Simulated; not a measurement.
# Calculated with an electronic-structure code: CdTe3, settings compared

input.yaml:

```yaml
crystal:
  lattice:
    - [6.04486973, -0.04192498, -0.01203143]
    - [-0.04192498, 5.9410973, -0.0762451]
    - [-0.01203143, -0.0762451, 5.98223979]
  atoms:
    - { symbol: Cd, position: [0.9403, 0.005736, 0.968297] }
    - { symbol: Te, position: [0.463529, 0.99069, 0.514789] }
    - { symbol: Te, position: [0.007029, 0.527821, 0.533505] }
    - { symbol: Te, position: [0.521633, 0.509143, 0.96941] }
kpoints:
  mp_grid: { grid: [3, 3, 3], shift: [0.0, 0.5, 0.5] }
magnetization:
  spin_polarized: false
scf:
  occupations: { method: fermi_dirac }
hamiltonian:
  pseudopotentials: { kind: paw }
  xc: r2scan
basis:
  ecutwfc: 500
output:
  forces: true
  stress: true
  eigenvalues: true
```

Launch command:

```bash
dft run input.yaml --threads 1 --pin off --max-ram 2560MiB --backend cpu --events-out ev --progress --plain --runs-dir out
```

Origin of the cell: a known structure type with other elements, at an estimated volume, so it need not be a known compound.

The smearing width isn't typed, so it takes its default of 0.1 eV.

Output of this run (shortened):

```
Pseudopotentials: kind: paw
Pseudopotential: Cd, paw, valence charge 20, recommended cutoff 500 eV (meta_gga), Cd.paw
Pseudopotential: Te, paw, valence charge 16, recommended cutoff 500 eV (meta_gga), Te.paw
Functional definition: r2SCAN
  exchange = r2scan_x(k0 = k0, k1 = k1, a1 = a1)
  correlation = r2scan_c
Crystal: 4 atoms, lattice volume = 214.795 Å³
Basis set: ecut = 500 eV, 5445 PW (Γ), exchange–correlation on 180×180×180 points (64 copies of the dense FFT grid, shifted against one another)
Bands: 41, of which v1, the nominal top of the filled ones, is band 34 counted from 1 (33 counted from 0)
Symmetry: 1 space group operations
Space group: P1 (ITA 1), of the structure as read, at distance tolerance 6.0e-5 Å
[… 7 lines left out …]
Initial density: superposition of atomic densities (neutral atoms: chi_scale 0, normalization atom), corrected by the library's trained network
Functional: x = r2scan, c = r2scan; τ floored in thin density (d = 2e-4 eV/Å³)
SCF iter   1: F=—  HF=-29247.729067 eV  Δρ=4.79e-3  dr2=1.00e-1  dr2_τ=7.50e-3
SCF iter   2: F=—  HF=-29247.735219 eV  Δρ=1.84e-3  dr2=1.93e-2  dr2_τ=4.53e-4
SCF iter   3: F=—  HF=-29247.734354 eV  Δρ=1.07e-3  dr2=2.35e-3  dr2_τ=1.83e-4
SCF iter   4: F=—  HF=-29247.734162 eV  Δρ=4.47e-4  dr2=6.56e-4  dr2_τ=1.81e-5
SCF iter   5: F=—  HF=-29247.733996 eV  Δρ=8.63e-5  dr2=2.99e-5  dr2_τ=4.01e-7
SCF iter   6: F=—  HF=-29247.733972 eV  Δρ=3.10e-5  dr2=5.89e-6  dr2_τ=9.11e-8
SCF iter   7: F=—  HF=-29247.733972 eV  Δρ=1.20e-5  dr2=6.51e-7  dr2_τ=1.34e-8
SCF iter   8: F=-29247.733972 eV  HF=-29247.733972 eV  Δρ=4.01e-6  dr2=5.85e-8  dr2_τ=2.41e-9
SCF 1 converged in 8 iterations: F = -29247.733972 eV  dr2 = 5.85e-8
SCF converged after 8 iterations
Free energy (F): -29247.733972 eV
Harris-Foulkes:  -29247.733972 eV  (|F-HF|=1.17e-8)
Internal energy: -29247.453185 eV  (E = F + TS)
E sigma→0 (E₀):  -29247.593578 eV
Entropy (-TS):   -0.280787 eV (-70.197 meV/atom)
Fermi energy:    2.813581 eV
--- Per-component energies (eV) ---
  E_band       = -1693.239512
  E_kinetic    = 1031.110844
  E_local      = -9174.050045  (includes V_loc(G=0)·N_el)
  E_nonlocal   = -897.882516
  E_hartree    = 4805.193939
  E_xc         = -501.131694
  E_vxc        = -564.690053  (∫ρ·V_xc dr)
  E_paw        = -18165.724141  (= ΣΔE_a)
  E_vpaw       = -1736.805957  (= ΣTr[D̂ρ^β])
  E_aug_tail   = -0.000108  (compensation charges beyond the density's cutoff)
  E_vtau       = 38.678155  (kinetic-family band-sum trace: ∫τ·v_τ [+ j·A + Jᵃ·Aᵃ] dr)
  E_ewald      = -6345.259259
  E_core_change = 0.289796  (= ΣΔE_core)
  E_smearing   = -0.280787  (= −TS)
  Σ components = -29247.733972   (vs F -29247.733972, Δ=0.00e0)
--- Forces (eV/Å), atoms counted from 1 ---
  atom   1  Cd    -0.339842    -0.096865    -0.290548
  atom   2  Te    -0.318593    -0.309711     0.276147
  atom   3  Te     0.212042     0.386861     0.517032
  atom   4  Te     0.446409     0.019704    -0.502626
  max |Σ_I F_I| component: 1.55e-5 eV/Å
--- Stress (GPa, compression-positive) ---
       -5.989395      -0.388153       0.119795
       -0.388153      -6.126487      -0.258837
        0.119795      -0.258837      -5.420638
  P = ⅓ Tr σ = -5.8455 GPa (-58.455 kbar)
```

The same input was run again with these changes:

1. `basis.xc_grid` default → 4; `basis.ecutwfc` 500 → "14.7 Ry"
2. `hamiltonian.pseudopotentials` { kind: paw } → { kind: paw, source: jth }; `scf.algorithm` default → density_mixing
3. `kpoints.mp_grid.grid` [3, 3, 3] → [2, 2, 2]
4. `basis.ecutrho_ratio` default → 1; `scf.max_iter` default → 75

```
 run            end  SCF iterations  P (GPa)  max force component (eV/Å)  moment (μB)  ΔE(σ→0) (meV/atom)
base      converged               8    -5.85                       0.517            –                   0
   1      converged               9    -5.93                       0.495            –             9278.80
   2  input refused               0        –                           –            –                   –
   3      converged               9    -5.58                       0.724            –               37.11
   4      converged               8    -4.28                       0.473            –             -316.32
```

Energies are compared only where functional, datasets, charge and starting cell are the same.

Not properties of the system: run 1 (too coarse or loose: `basis.ecutwfc` = "14.7 Ry"), run 3 (too coarse or loose: `kpoints.mp_grid.grid` = [2, 2, 2]), run 4 (a density cutoff below four times the waves').

Caveats of the base run: no spin-orbit coupling, though heavy elements are present; the k mesh is coarse if the cell is a metal.

Run 1: the cutoff lies below the datasets' advice.

The base run ran for 27 s on 1 thread of Arm Neoverse V2, with other jobs on the host, peak memory 0.77 GiB, from the program's own first density.
